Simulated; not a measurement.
Values for one crystal, relaxed and computed with PBEsol (plane waves, PAW); other levels are named.

| Item | Value |
|---|---|
| Volume per atom | 6.13 Å³ |
| Band gap | 3.98 eV (indirect) |
| Conduction-band minimum | on the Γ–A line, 39 % of the way from Γ (2 equivalent valleys) |
| Vibrational entropy at 300 K | 2.6 J/(K·mol of atoms) |
| Elastic constants (relaxed ions, GPa) | C11 = 930, C12 = 187, C13 = 134, C33 = 861, C44 = 499 |
| Highest zone-centre frequency | 1227 cm^-1 |
| Valence-band maximum | on the L–M line, 8 % of the way from L |

Question: Which of these materials gives this?
(A) I, molecular I2 type
(B) C, P6_122 (C on 6b)
(C) Si, P6_3/mmc (Si on 4f)
(D) Si, Cmcm (Si on 8f, Si on 8f, Si on 8f)

Answer: B, C, P6_122 (C on 6b)

The start of the workflow was typed in or built on a structure type; neither database checked (COD, Materials Project) lists it. It is not the phase usual at ambient conditions (space group No. 194, 227). The PBEsol relaxation kept the symmetry of its start; whether a distortion lowers the energy is not shown.

Potentials: the later of the program's two PAW sets.
